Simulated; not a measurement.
Input:

Input:
```yaml
crystal:
  lattice:
    - [3.4089737805, 1.9681719298, 6.6397420004]
    - [-3.4089737805, 1.9681719298, 6.6397420004]
    - [0.0, -3.9363438597, 6.6397420004]
  atoms:
    - { symbol: Cr, position: [0.3337113715, 0.3337113715, 0.3337113715], spin: 3.14 }
    - { symbol: Cr, position: [0.6662886285, 0.6662886285, 0.6662886285], spin: 3.14 }
    - { symbol: I, position: [0.0762268322, 0.724033828, 0.4316575053], spin: -0.06 }
    - { symbol: I, position: [0.4316575053, 0.0762268322, 0.724033828], spin: -0.06 }
    - { symbol: I, position: [0.724033828, 0.4316575053, 0.0762268322], spin: -0.06 }
    - { symbol: I, position: [0.9237731678, 0.275966172, 0.5683424947], spin: -0.06 }
    - { symbol: I, position: [0.5683424947, 0.9237731678, 0.275966172], spin: -0.06 }
    - { symbol: I, position: [0.275966172, 0.5683424947, 0.9237731678], spin: -0.06 }
kpoints:
  mp_grid: { grid: [5, 5, 5] }
  band_path:
    path:
      - [[0.0, 0.0, 0.0], [0.5, 0.5, 0.5], [0.774755622, 0.225244378, 0.5]]  # Γ-T-H_2
      - [[0.5, -0.225244378, 0.225244378], [0.5, 0.0, 0.0], [0.0, 0.0, 0.0], [0.362622189, -0.362622189, 0.0]]  # H_0-L-Γ-S_0
      - [[0.637377811, 0.0, 0.362622189], [0.5, 0.0, 0.5], [0.0, 0.0, 0.0]]  # S_2-F-Γ
      - [VBM, CBM]
    npoints: 16
basis: { xc_grid: 2 }
hamiltonian:
  xc: pbesol
  pseudopotentials: { kind: paw }
magnetization: { spin_polarized: true }
scf:
  n_extra_bands: 20
  convergence: { dr2_threshold: 0.0000000001 }
  occupations: { method: gaussian, width: 0.02 }
checkpoint: { write: static.run }
output:
  forces: true
  stress: true
  eigenvalues: true
  cutoff_correction: 700 eV
  dos:
    e_range: [-15.0, 12.0]
    de: 0.05
    nscf_kmesh: { grid: [8, 8, 8] }
    projected: { site_lists: { cell: [Cr, I] } }
```

Output (shortened):

```
Pseudopotential: Cr, paw, valence charge 14
Pseudopotential: I, paw, valence charge 17
Functional definition: PBEsol
Crystal: 8 atoms, lattice volume = 267.294 Å³
Basis set: ecut = 420 eV, 5243 PW (Γ), exchange–correlation on 108×108×108 points (8 copies of the dense FFT grid, shifted against one another)
Bands: 85, of which v1, the nominal top of the filled ones, is band 65 counted from 1 (64 counted from 0)
Symmetry: 6 space group operations
Space group: R-3 (ITA 148), of the structure as read, at distance tolerance 6.4e-5 Å
k-points: 23 of 125
Starting moments: Σ|m| = 6.64 μB on 8 of 8 sites
SCF iter   1: F=—  HF=-51297.521064 eV  |F-HF|=—  |Δ(HF+E_count)|=         —  Δρ=2.78e-2 (↑2.78e-2 ↓1.70e-2)  dr2=1.10e1  dr2_m=4.75e-1  M=6.000 μB ∫|m|=7.003 μB  β_m=0.30  ethr=3.10e-3  ⟨swp⟩=7.9  Hψ=16792  notcnv=0  defer=105
Mixer restart at iter 1: flushing history
preconditioner: auto → Resta (q_TF=auto, 2.419 Å⁻¹)
spin=Collinear: Resta preconditioning applied to the charge; magnetization (m = ρ↑ − ρ↓) channel mixes plain (no charge-response kernel on spin).
SCF iter   2: F=—  HF=-51295.691837 eV  |F-HF|=—  |Δ(HF+E_count)|=    1.83e0  Δρ=1.47e-2 (↑1.47e-2 ↓1.27e-2)  dr2=3.03e0  dr2_m=1.85e-1  M=6.000 μB ∫|m|=6.955 μB  β_m=0.44  ethr=3.10e-3  ⟨swp⟩=3.0  Hψ=5172  notcnv=0  defer=598
SCF iter   3: F=—  HF=-51294.953170 eV  |F-HF|=—  |Δ(HF+E_count)|=   7.39e-1  Δρ=6.30e-3 (↑6.30e-3 ↓6.03e-3)  dr2=1.60e-1  dr2_m=5.83e-2  M=6.000 μB ∫|m|=7.057 μB  β_m=0.52  ethr=2.33e-3  ⟨swp⟩=2.6  Hψ=5096  notcnv=0  defer=598
SCF iter   4: F=—  HF=-51295.135943 eV  |F-HF|=—  |Δ(HF+E_count)|=   1.83e-1  Δρ=3.27e-3 (↑2.36e-3 ↓3.27e-3)  dr2=8.95e-2  dr2_m=6.57e-3  M=6.000 μB ∫|m|=7.068 μB  β_m=0.73  ethr=1.23e-4  ⟨swp⟩=3.0  Hψ=6011  notcnv=0  defer=598
SCF iter   5: F=—  HF=-51295.207905 eV  |F-HF|=—  |Δ(HF+E_count)|=   7.20e-2  Δρ=8.16e-4 (↑8.16e-4 ↓5.84e-4)  dr2=1.59e-3  dr2_m=7.79e-4  M=6.000 μB ∫|m|=7.091 μB  β_m=0.76  ethr=6.88e-5  ⟨swp⟩=3.2  Hψ=5517  notcnv=0  defer=598
SCF iter   6: F=—  HF=-51295.207816 eV  |F-HF|=—  |Δ(HF+E_count)|=   8.89e-5  Δρ=6.34e-4 (↑6.34e-4 ↓2.48e-4)  dr2=2.65e-3  dr2_m=1.05e-4  M=6.000 μB ∫|m|=7.098 μB  β_m=0.88  ethr=1.22e-6  ⟨swp⟩=2.7  Hψ=8357  notcnv=0  defer=598
SCF iter   7: F=—  HF=-51295.208491 eV  |F-HF|=—  |Δ(HF+E_count)|=   6.75e-4  Δρ=5.28e-5 (↑5.28e-5 ↓4.61e-5)  dr2=3.69e-5  dr2_m=6.88e-7  M=6.000 μB ∫|m|=7.093 μB  β_m=0.94  ethr=1.22e-6  ⟨swp⟩=2.0  Hψ=5750  notcnv=0  defer=598
SCF iter   8: F=—  HF=-51295.208523 eV  |F-HF|=—  |Δ(HF+E_count)|=   3.25e-5  Δρ=4.34e-5 (↑4.34e-5 ↓2.22e-5)  dr2=1.39e-5  dr2_m=3.88e-7  M=6.000 μB ∫|m|=7.092 μB  β_m=0.97  ethr=2.84e-8  ⟨swp⟩=2.0  Hψ=6440  notcnv=0  defer=598
SCF iter  15: F=-51295.208531 eV  HF=-51295.208531 eV  |F-HF|=2.18e-11  |Δ(HF+E_count)|=  7.28e-12  Δρ=6.22e-9 (↑6.22e-9 ↓5.70e-9)  dr2=5.75e-13  dr2_m=1.54e-15  M=6.000 μB ∫|m|=7.093 μB  ethr=1.00e-12  ⟨swp⟩=13.5  Hψ=21803  notcnv=0
SCF 1 converged in 15 iterations: F = -51295.208531 eV  dr2 = 5.75e-13
NSCF: frozen V_eff on 40 k-points
NSCF: frozen V_eff on 40 k-points
NSCF: frozen V_eff on 40 k-points
NSCF: frozen V_eff on 40 k-points
NSCF: frozen V_eff on 40 k-points
NSCF: frozen V_eff on 40 k-points
NSCF: frozen V_eff on 15 k-points
NSCF: frozen V_eff on 4 k-points
NSCF: frozen V_eff on 17 k-points
NSCF: frozen V_eff on 9 k-points
NSCF: frozen V_eff on 14 k-points
NSCF: frozen V_eff on 6 k-points
NSCF: frozen V_eff on 14 k-points
NSCF: frozen V_eff on 8 k-points
NSCF: frozen V_eff on 132 k-points
NSCF: frozen V_eff on 90 k-points
SCF converged after 15 iterations
Magnetization: 6.0000 μB (68.0000 up, 62.0000 down)
Absolute magnetization: 7.0957 μB (∫|ρ↑−ρ↓|, with the PAW one-centre terms)
Spin contamination: 0.2049 ħ² per cell (⟨S²⟩ above its minimum at these occupations)
Per-site moments (μB) at R_I (Å): [(2.896125002858427, 1.1096590112375828), (2.8961250028584256, 1.1096590112375828), (-0.0462679698771643, 1.109659011237583), (-0.04626796987716444, 1.1096590112375828), (-0.04626796987716426, 1.1096590112375828), …
Free energy (F): -51295.208531 eV
Harris-Foulkes:  -51295.208531 eV  (|F-HF|=2.18e-11)
Internal energy: -51295.208531 eV  (E = F + TS)
E sigma→0 (E₀):  -51295.208531 eV
Estimated correction to a cutoff of 700 eV: -0.011886 eV
Fermi energy:    7.267221 eV
--- Per-component energies (eV) ---
  E_band       = -2825.948570
  E_kinetic    = 1818.026409
  E_local      = -17071.246732  (includes V_loc(G=0)·N_el)
  E_nonlocal   = -365.114497
  E_hartree    = 8448.787767
  E_xc         = -1036.135221
  E_vxc        = -1120.219035  (∫ρ·V_xc dr)
  E_paw        = -30758.474772  (= ΣΔE_a)
  E_vpaw       = -2984.970930  (= ΣTr[D̂ρ^β])
  E_aug_tail   = 0.000716  (compensation charges beyond the density's cutoff)
  E_ewald      = -12333.845054
  E_core_change = 2.792851  (= ΣΔE_core)
  E_smearing   =  0.000000  (= −TS)
  E_closure    = 0.000000  (closes the sum)
  Σ components = -51295.208531   (vs F -51295.208531, Δ=0.00e0)
  [band-id]    e_kinetic+e_local+e_nonlocal+2·e_hartree+e_vxc+e_vpaw+e_augmentation_tail = -2825.948534   (vs E_band -2825.948570, Δ=3.60e-5)
--- Forces (eV/Å), atoms counted from 1 ---
  atom   1  Cr     0.00000000     0.00000000     0.00006213
  atom   2  Cr     0.00000000     0.00000000    -0.00006213
  atom   3  I      0.00028487     0.00094163    -0.00021665
  atom   4  I     -0.00095791    -0.00022411    -0.00021665
  atom   5  I      0.00067305    -0.00071752    -0.00021665
  atom   6  I     -0.00028487    -0.00094163     0.00021665
  atom   7  I      0.00095791     0.00022411     0.00021665
  atom   8  I     -0.00067305     0.00071752     0.00021665
  max |Σ_I F_I| component: 1.08e-18 eV/Å
--- Stress (GPa, compression-positive) ---
        0.003592       0.000000       0.000000
        0.000000       0.003592       0.000000
        0.000000       0.000000       0.001976
  P = ⅓ Tr σ = 0.0031 GPa (0.031 kbar)
--- Band table (eV; the first three rows and the last of 46) ---
  k-point 0 ↑: bands = ["-65.6006", "-65.6004", "-37.8248", "-37.8238", "-37.8238", "-37.8152", "-37.8152", "-37.8131", "-37.8076", "-37.8075", "-37.8074", "-37.8074", "-37.8054", "-37.8054", "-37.7250", "-37.7250", "-37.7247", "-37.7242", "-37.7242", …
  k-point 1 ↑: bands = ["-65.6005", "-65.6004", "-37.8254", "-37.8235", "-37.8230", "-37.8158", "-37.8156", "-37.8128", "-37.8076", "-37.8075", "-37.8074", "-37.8070", "-37.8055", "-37.8055", "-37.7250", "-37.7249", "-37.7247", "-37.7244", "-37.7242", …
  k-point 2 ↑: bands = ["-65.6005", "-65.6004", "-37.8259", "-37.8229", "-37.8221", "-37.8168", "-37.8163", "-37.8124", "-37.8075", "-37.8075", "-37.8074", "-37.8064", "-37.8058", "-37.8056", "-37.7249", "-37.7248", "-37.7247", "-37.7246", "-37.7243", …
  k-point 22 ↓: bands = ["-62.6166", "-62.6164", "-37.8341", "-37.8338", "-37.8333", "-37.8324", "-37.8319", "-37.8316", "-37.8285", "-37.8284", "-37.8283", "-37.8271", "-37.8264", "-37.8263", "-37.7313", "-37.7313", "-37.7312", "-37.7308", "-37.7308", …
```

Cost: roughly 17 core-minutes on shared cores.

The cell was relaxed with PBEsol under the symmetry of its start. Magnetic state: ferromagnetic, chosen from 4 collinear starts compared on coarse meshes (ties went to the first, and starts can fall back to one state), not a proven ground state. The volume moved by 18 % from the start of the relaxation. No Hubbard U is applied. A crystal of weakly bound layers computed without a dispersion correction: the cell and the soft elastic constants depend strongly on that. Point labels follow the cell and symmetry of the run. Spin–orbit coupling is left out wherever it is not named.

Potentials: the later of the program's two PAW sets.

The program is a plane-wave DFT code.
